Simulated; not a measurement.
At (fcc)

Computed with an electronic-structure code (plane waves, PAW, 600 eV cutoff): PBE, scalar-relativistic, no spin polarisation, Γ-centred 14×14×14 mesh, 0.05 eV Gaussian smearing; PAW files: the program's generated set soft_2.

```
At
1.0
     0.00000    2.68957    2.68957
     2.68957    0.00000    2.68957
     2.68957    2.68957    0.00000
At
1
Direct
  0.00000 0.00000 0.00000
```

Cell and atoms are those of this level's equilibrium.

* Space group: Fm-3m (No. 225)
* Volume: 38.91 Å³/atom

(1) Estimate the band gap at this level of theory (PBE).

Answer:

(1) zero (metallic).

With 25 valence electrons in the calculation's cell and no magnetic order, the bands, two electrons each, can't all be full or empty: band theory demands a metal.

For elements this heavy, spin–orbit coupling would shift levels and gaps; it isn't included here. The cutoff lies a little under the one recommended for one of the datasets.

Time and hardware: a run of the PBE single point behind this took 21 s (wall time) on 2 threads of Arm Neoverse N1, with a peak memory of 0.48 GiB. The host was shared, so the time is rough. The program was a development build.
